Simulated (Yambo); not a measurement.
BSE-type run in Yambo on Cs3Bi (space group Fm-3m, No. 225), at zero momentum.

Quantum ESPRESSO step (PBE, PseudoDojo standard norm-conserving files, scalar-relativistic):
```
&CONTROL
  calculation = 'nscf'
  pseudo_dir = './pseudo'
  outdir = './out'
/
&SYSTEM
  ibrav = 0
  nat = 4
  ntyp = 2
  ecutwfc = 66.0
  ecutrho = 264.0
  occupations = 'fixed'
  force_symmorphic = .true.
  nbnd = 102
/
&ELECTRONS
  conv_thr = 4e-09
  diago_full_acc = .true.
  diago_thr_init = 1e-08
/
ATOMIC_SPECIES
Cs 132.9055 Cs.upf
Bi 208.9804 Bi.upf
CELL_PARAMETERS angstrom
  0.000000000000   4.587935578000   4.587935578000
  4.587935578000   0.000000000000   4.587935578000
  4.587935578000   4.587935578000   0.000000000000
ATOMIC_POSITIONS crystal
Cs   0.250000000000   0.250000000000   0.250000000000
Cs   0.750000000000   0.750000000000   0.750000000000
Cs   0.500000000000   0.500000000000   0.500000000000
Bi   0.000000000000   0.000000000000   0.000000000000
K_POINTS automatic
4 4 4 0 0 0
```

Yambo input:
```
rim_cut
optics
bse
bss
dipoles
em1s
RandQpts= 1000000
RandGvec= 1 Ry
FFTGvecs= 40 Ry
Chimod= "HARTREE"
BSKmod= "SEX"
BSEmod= "resonant"
BSSmod= "hs"
BSENGexx= 15 Ry
BSENGBlk= 4 Ry
% KfnQP_E
 0.637 | 1.0 | 1.0 |
%
% BSEQptR
 1 | 1 |
%
% BSEBands
 19 | 41 |
%
% BEnRange
 0.0 | 10.1 | eV
%
% BDmRange
 0.15 | 0.15 | eV
%
BEnSteps= 202
% BLongDir
 1.0 | 0.0 | 0.0 |
%
BSHayTrs= -0.02
BSSNEig= 24
WRbsWF
% BndsRnXs
 1 | 98 |
%
NGsBlkXs= 4 Ry
% LongDrXs
 1.0 | 1.0 | 1.0 |
%
```

From the report:

The dimension is k points × valence × conduction bands = 64 × 3 × 20 = 3840.
```
   [SLEPC] Approach                          : Krylov-Schur
   [SLEPC] Number of requested eigenvalues   :  24
   [SLEPC] Number of eigenvalues        [NEV]:  24
    [K] Dimension                                    :   3840
    [K] Bands                                        :   19   41
    [K] Exchange res                                 : yes
    [K] Correlation res                              : yes
    [K] W interaction is bare                        : no
    [K] RL vectors exchange                          :  1291
    [K] RL vectors correlation                       :  181
    [W] Matrix size                                  :  181
    [W] Bands                                        :    1   98
    [W] Coulomb Cutoff                               : none
    [W] Hxc Kernel                                   : HARTREE
```

Bands and orbitals come from the standard potentials; the scissor and the G0W0 gaps come from a run at the same geometry on the stringent ones, which hold whole semicore shells in the valence.

Spin-orbit coupling is not included.

Geometry relaxed with PBEsol.

The structure is a Materials Project entry; no match was found in the copy of COD used, and its stability was not checked.
